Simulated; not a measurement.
**CuAu-type RaMn**

Computed with an electronic-structure code (plane waves, PAW, 600 eV cutoff): PBE, scalar-relativistic, collinear spin, Γ-centred 8×8×8 mesh, 0.05 eV Gaussian smearing. The datasets are the program's generated set soft_2.

```
Ra Mn
1.0
     4.17221    0.00000    0.00000
     0.00000    4.17221    0.00000
     0.00000    0.00000    4.19341
Ra Mn
1 1
Direct
  0.00000 0.00000 0.00000
  0.50000 0.50000 0.50000
```

The cell came from substitution into a structure type; no database entry of this phase was matched, which doesn't show that none exists.

Magnetic state: ferromagnetic, site spin moments Ra -0.13; Mn 4.22 μB.

The cell above was scaled in volume, and shape and atoms were relaxed at each volume within its symmetry. Energies are counted from the cell above.

The cell is relaxed to zero pressure at this level.

```json
{"V (Å³/atom)": "34.49", "ΔE (meV/atom)": "6.7", "P (GPa)": "1.09", "largest moment (μB)": "4.15"}
{"V (Å³/atom)": "35.04", "ΔE (meV/atom)": "3.4", "P (GPa)": "0.78", "largest moment (μB)": "4.17"}
{"V (Å³/atom)": "35.77", "ΔE (meV/atom)": "0.8", "P (GPa)": "0.37", "largest moment (μB)": "4.20"}
{"V (Å³/atom)": "36.50", "ΔE (meV/atom)": "0.0", "P (GPa)": "0.00", "largest moment (μB)": "4.21"}
{"V (Å³/atom)": "37.23", "ΔE (meV/atom)": "0.8", "P (GPa)": "-0.33", "largest moment (μB)": "4.24"}
{"V (Å³/atom)": "37.96", "ΔE (meV/atom)": "3.1", "P (GPa)": "-0.62", "largest moment (μB)": "4.26"}
{"V (Å³/atom)": "39.05", "ΔE (meV/atom)": "8.8", "P (GPa)": "-0.95", "largest moment (μB)": "4.31"}
{"V (Å³/atom)": "40.15", "ΔE (meV/atom)": "16.2", "P (GPa)": "-1.24", "largest moment (μB)": "4.36"}
```

Task: What do the points give for the equilibrium volume, the bulk modulus and its pressure derivative (third-order Birch–Murnaghan)?

Result: V0 = 36.45 Å³/atom, B0 = 17.8 GPa, B0′ isn't fixed: the energies give 6.8, and a fit of the pressures differs by over 0.35.

B0·V0 = 17.8 GPa × 36.45 Å³ = 4.04 eV/atom sets the scale: near the minimum ΔE ≈ ½ B0 V0 x², with x = V/V0 − 1, and a pressure of 0.18 GPa squeezes the volume by about 1 %. At the ends of the curve: x = −5.4 % predicts 5.8 meV/atom and the run gives 6.7; x = +10.2 % predicts 20.9 meV/atom and the run gives 16.2. The lopsidedness is anharmonic: atoms resist being pushed together more than being pulled apart.

The moment grows with the volume: wider spacing narrows the bands, and exchange then polarises them more fully.

For elements this heavy, spin–orbit coupling would shift levels and gaps; it isn't included here. The run wasn't fully tested for a lower electronic state. Site moments are of spin, integrated over atomic spheres. The moments were started parallel, and the real magnetic order may be another. The run is a metal.

Timing: 8 of the runs behind this (inputs of 2 atoms) needed 39 to 75 s of wall time each (median 47 s), on 2 threads (processor not recorded). The program was a development build.
